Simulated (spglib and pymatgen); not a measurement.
An unreduced description of a crystal follows.

```
CELL_PARAMETERS angstrom
      2.86241     7.73271     3.80265
     -1.94044    -1.55179     4.61622
      4.72675    -2.87748    -4.93392
ATOMIC_POSITIONS crystal
  K  0.47994 0.94431 0.77132
  K  0.47994 0.94431 0.27132
  K  0.97994 0.44431 0.77132
  K  0.97994 0.44431 0.27132
  S  0.22994 0.19431 0.52132
  S  0.72994 0.69431 0.52132
```

**Question.** What is the symmetry of this crystal? Give space group, standard cell and sites.

**Answer.** Cubic, point group m-3m, Pearson symbol cF12, anti-fluorite structure; the primitive cell holds 3 atoms. Sites, in one of the equivalent choices of origin:

Space group Fm-3m (No. 225); a = 7.414 Å, b = 7.414 Å, c = 7.414 Å, α = 90.00°, β = 90.00°, γ = 90.00°

```tsv
atom	site	symmetry	x	y	z
K	8c	-43m	0.2500	0.2500	0.2500
S	4a	m-3m	0.0000	0.0000	0.0000
```

The structure is the DFT-relaxed one (GGA, GGA+U or r2SCAN) of Materials Project entry mp-1022. By spglib and pymatgen, symprec 0.01 Å.
